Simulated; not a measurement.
Cs2LiBr3 in 8 trial structures

Cs2LiBr3 was placed in 8 structures, taken from a database of computed structures, borrowed from other compounds or built from prototypes, and relaxed with PBEsol and then r2SCAN+rVV10, symmetry kept. Energies are static, from a final single point; gaps are the least over its mesh and special points. Computed values for non-magnetic cells; some structures come from databases, others from prototypes and may be hypothetical.

```tsv
start	ends in	volume (Å³/atom)	energy, r2SCAN+rVV10 (meV/atom)	gap, r2SCAN+rVV10 (eV)	shaken (PBEsol)
K2NaCl3 type (No. 164)	P-3m1	36.21	111	4.52	falls 73 meV
database cell Cmcm (12 atoms)	Cmcm	35.35	0	5.09	not tested
Ca2ZnGa3 type (No. 8)	Cm	36.61	71	4.73	returns (6 atoms)
Li2CeO3 type (No. 65)	Cmmm	39.28	183	4.02	falls 94 meV
Mg2SiNi3 type (No. 166)	R-3m	36.22	228	3.91	falls 149 meV
Sr2PdO3 type (No. 71)	Immm	38.96	74	4.19	returns (6 atoms)
Sn2GeTe3 type (No. 164)	P-3m1	36.24	111	4.53	falls 73 meV
Y2Cu3Si type (No. 25)	Pmm2	39.58	89	4.33	returns (6 atoms)
```
Energies count from the lowest cell; the last column tells what a randomly displaced small cell does when relaxed without symmetry, which tests only the distortions that fit it.

Of the symmetric cells the lowest is the one started from database cell Cmcm (12 atoms), which ends in Cmcm (No. 63), 71 meV an atom below the next (Ca2ZnGa3 type (No. 8)). Other structures, not tried here, could lie lower.

The start from K2NaCl3 type (No. 164) relaxes into the same structure as Sn2GeTe3 type (No. 164). The falls are PBEsol's, in meV an atom on the shaken cell's own mesh; a cell that falls isn't a minimum, and its place in the table may change once it distorts.

The cells in order of energy (the first three):
- database cell Cmcm (12 atoms): Cmcm, 35.35 Å³ an atom. Cs is surrounded by 8 Br at 3.61–3.69 Å; Cs is surrounded by 8 Br at 3.61–4.06 Å; Li is surrounded by 4 Br at 2.52–2.57 Å; Br is surrounded by 1 Li at 2.52 Å and 6 Cs at 3.61–3.69 Å; Br is surrounded by 2 Li at 2.57 Å and 4 Cs at 3.61–4.06 Å.
- Ca2ZnGa3 type (No. 8): Cm, 36.61 Å³ an atom. Cs has 7 Br at 3.43–3.79 Å; Cs has 7 Br at 3.44–3.77 Å; Li has 4 Br at 2.47–2.73 Å; Br has 1 Li at 2.47 Å and 4 Cs at 3.43–3.44 Å; Br has 2 Li at 2.73 Å and 5 Cs at 3.76–3.79 Å; Br has 1 Li at 2.52 Å and 5 Cs at 3.61–3.77 Å.
- Sr2PdO3 type (No. 71): Immm, 38.96 Å³ an atom. Around Cs lie 7 Br at 3.60–3.63 Å; around Li lie 4 Br at 2.64–2.72 Å; around Br lie 1 Li at 2.64 Å and 5 Cs at 3.61–3.63 Å; around Br lie 2 Li at 2.72 Å and 4 Cs at 3.60 Å.

The lowest symmetric cell:
```yaml
crystal:
  lattice:
    - [2.19608, -12.06692, 0.00000]
    - [2.19608, 12.06692, 0.00000]
    - [0.00000, 0.00000, 8.00384]
  atoms:
    - { symbol: Cs, position: [0.49586, 0.50414, 0.25000] }
    - { symbol: Cs, position: [0.32328, 0.67672, 0.75000] }
    - { symbol: Cs, position: [0.67672, 0.32328, 0.25000] }
    - { symbol: Cs, position: [0.50414, 0.49586, 0.75000] }
    - { symbol: Li, position: [0.85078, 0.14922, 0.25000] }
    - { symbol: Li, position: [0.14922, 0.85078, 0.75000] }
    - { symbol: Br, position: [0.91228, 0.08772, 0.50373] }
    - { symbol: Br, position: [0.91228, 0.08772, 0.99627] }
    - { symbol: Br, position: [0.29533, 0.70467, 0.25000] }
    - { symbol: Br, position: [0.70467, 0.29533, 0.75000] }
    - { symbol: Br, position: [0.08772, 0.91228, 0.00373] }
    - { symbol: Br, position: [0.08772, 0.91228, 0.49627] }
```

The runs are scalar-relativistic, without spin-orbit coupling.

Wall time of the runs with 6 to 12 atoms in the input: r2SCAN+rVV10 single point (8 runs), 22 s to 2.9 min each; PBEsol relaxation (15 runs), 18 s to 10 min each; r2SCAN+rVV10 relaxation (8 runs), 63 s to 9.6 min each. They ran on 2 to 4 threads of various AMD EPYC, Arm Neoverse and Intel Xeon processors. Launch command of the longest: `dft run input.yaml --threads 2 --pin off --max-ram 2211MiB --backend cpu --events-out ev --progress --plain --runs-dir out`. The times give a sense of scale, and aren't a controlled comparison. The hosts were shared, and the program was a development build.
